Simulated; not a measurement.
Ge$_{2}$Sb$_{2}$Te$_{5}$:
```xyz
9
Lattice="6.8369 3.0496 0.0000 -6.8369 3.0496 0.0000 -6.6904 0.0000 6.9717" Properties=species:S:1:pos:R:3 pbc="T T T"
Ge    -0.0129     3.0496     0.1693
Ge     1.5073     3.0496     4.4628
Sb    -3.8624     3.0496     1.4947
Sb    -2.7417     3.0496     5.5731
Te    -9.4782     3.0496     5.4632
Te    -1.2405     3.0496     2.6666
Te     0.1284     3.0496     6.8515
Te    -5.3866     3.0496     4.1110
Te     2.6156     3.0496     1.2762
```

Relaxed with PBE. Special points in fractions of this cell's reciprocal vectors: Γ (0.000, 0.000, 0.000); C (0.346, 0.346, 0.000); C2 (-0.346, 0.654, 0.000); Y2 (-0.500, 0.500, 0.000); M2 (-0.500, 0.500, 0.500); D (-0.252, 0.748, 0.500); D2 (0.252, 0.252, 0.500); A (0.000, 0.000, 0.500); L2 (0.000, 0.500, 0.500); V2 (0.000, 0.500, 0.000).

### Question
List the band energies nearest the Fermi level at these points for plane-wave PAW PBE.

### Answer
In eV from the Fermi level; about four levels below and three above (degenerate sets whole), none deeper than 8.9 eV; points with the same levels are listed once.

```csv
k,below,above
Γ,-0.94 -0.75 -0.71 -0.57,0.93 1.23 2.11
C,-1.35 -1.21 -1.02 -0.84,1.15 1.52 1.91
Y2,-2.25 -1.08 -1.04 -0.83,1.98 2.43 2.48
M2,-1.09 -0.92 -0.77 -0.68,0.84 1.36 1.56
D,-0.75 -0.70 -0.29 -0.18,0.26 0.47 0.66
A,-1.00 -0.96 -0.74 -0.47,0.78 1.59 1.84
L2,-0.97 -0.70 -0.54 -0.17,0.09 0.51 0.69
V2,-0.92 -0.74 -0.64 -0.28,0.21 0.37 0.80
```

Space group Cm. The workflow started from a Materials Project entry (that database holds measured and hypothetical structures alike); the Crystallography Open Database copy checked does not list it. It is not the phase usual at ambient conditions (space group No. 164). The cell was relaxed with PBE under the symmetry of its start; whether a distortion lowers the energy is not shown. The Fermi level of a semimetal is unsure by some 0.05 eV on such meshes. Scalar-relativistic: spin–orbit coupling is off unless named, which matters more the heavier the elements.

Potentials: the later of the program's two PAW sets.
